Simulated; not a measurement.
Task: Band gap from PBE minus that from r²SCAN (eV), each on its own relaxed cell (plane waves, PAW; no spin–orbit coupling, no Hubbard U), over 17 phases of the class «nitrides»: what sign and size do you expect?

Result: Mean -0.57 eV, median -0.59 eV, mean absolute 0.57 eV; eight in ten lie between -0.78 and -0.32 eV, and 0 % are above zero.

Some cases that may be named, with their rank among the 17 from the lowest: AlN, rock salt -1.09 eV (rank 1); AlN, wurtzite -0.83 eV (rank 2); CdSiN2, R-3m (Cd on 3a, Si on 3b, N on 6c) -0.59 eV (rank 9); BeSnN2, R-3m (Sn on 3b, Be on 3a, N on 6c) -0.58 eV (rank 10); CdSnN2, R-3m (Cd on 3a, Sn on 3b, N on 6c) -0.24 eV (rank 16); LaN, Pnma (La on 4c, N on 4c) -0.04 eV (rank 17).

The phases are those computed here (of each formula those with measured values and the lowest at some level), not a balanced benchmark, and neither functional is the truth. CdSnN2 was run with smearing, as for a metal, under PBE and with fixed occupations under r²SCAN. Where PBE closes the gap, the difference is only r²SCAN's own gap and so understates the shift of the bands. Pairs that end in unlike spin orders or unlike minima (c/a over 6 % apart, 30 % for weakly bound crystals), magnets with 4f shells, solids of gases and phases set aside for tests are left out.

Typed or built starts, not in the databases checked: CdSiN2, R-3m (Cd on 3a, Si on 3b, N on 6c); BeSnN2, R-3m (Sn on 3b, Be on 3a, N on 6c); CdSnN2, R-3m (Cd on 3a, Sn on 3b, N on 6c); LaN, Pnma (La on 4c, N on 4c). Not the usual ambient phase: AlN, rock salt. All cells were relaxed under the symmetry of their starts (and spin orders); stability against distortions was not tested throughout. Spin–orbit coupling is left out wherever it is not named.

Potentials: the earlier of the program's two PAW sets.

The program is a plane-wave DFT code.
